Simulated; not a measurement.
AlGaN2 in space group P3m1 (No. 156; Pearson symbol hP8) at seven volumes, the unnamed program at the r²SCAN level (PAW), shape and atoms relaxed at each. One row is withheld.

```csv
V (Å³/atom),P (GPa),gap on the k-mesh (eV)
9.911,23.25,3.94
10.238,14.29,3.71
10.564,?,?
10.891,0.00,3.27
11.218,-5.67,3.05
11.545,-10.54,2.85
11.871,-14.72,2.65
```

Task: Fit the shown pressures and predict the withheld one.

Result: Third-order Birch–Murnaghan: P = (3/2)B₀(x^(7/2) − x^(5/2))[1 + (3/4)(B′ − 4)(x − 1)] with x = (V₀/V)^(2/3). Least squares on the six rows gives V₀ = 10.891 Å³/atom, B₀ = 203.5 GPa, B′ = 4.06. At V = 10.564, x = 1.0205 and P = 6.60 GPa. The run itself gave 6.60 GPa.

Task: Do the same for the gap.

Result: A parabola in y = ln(V/V₀) gives E_g = 3.27 + (-7.2)y + (0)y² eV; at y = -0.0305 that is 3.48 eV with the unrounded coefficients (3.49 eV with those printed). The run gave 3.49 eV.

The start of the workflow was typed in or built on a structure type; the Crystallography Open Database copy checked does not list it. Its standing as an ambient phase is unchecked. Symmetry was held in the r²SCAN relaxation; its stability against distortions is not shown here. Scalar-relativistic: spin–orbit coupling is off unless named, which matters more the heavier the elements.

Potentials: the earlier of the program's two PAW sets. The files were generated under PBE; for other functionals the program regenerates the frozen cores, and for LDA and PBEsol the local potential too.
